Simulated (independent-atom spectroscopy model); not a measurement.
# Angle-resolved photoemission from 0.69 nm CeO₂ on SrTiO₃

Model calculation of the angle-resolved photoelectron peak ratio of a uniform film on a substrate, with effective attenuation lengths from TPP-2M inelastic mean free paths (nominal band gaps) corrected for elastic scattering by the single-scattering albedo, Dirac-Hartree-Slater cross sections, magic-angle geometry in the dipole approximation. Angles are from the surface normal. Film CeO₂ (6.39 g/cm³) on SrTiO₃ (5.12 g/cm³), photon energy 1253.6 eV, peaks Ce 3d5/2 (film) and Ti 2p3/2 (substrate).

Attenuation lengths: 0.706 nm for the film peak in the film, 1.25 nm for the substrate peak in the film and 1.37 nm in the substrate.

The ratio is R = R∞·[1 − exp(−d/(L_f cos θ))]/exp(−d/(L_s cos θ)), with L_f and L_s the first two lengths and R∞ = 3.817 the ratio of the bulk signals, which holds the third.

```
emission angle (°)  film/substrate ratio
                 0                  4.13
                10                  4.20
                20                  4.43
                30                  4.87
                40                  5.64
                45                  6.23
                50                  7.02
                55                  8.15
```
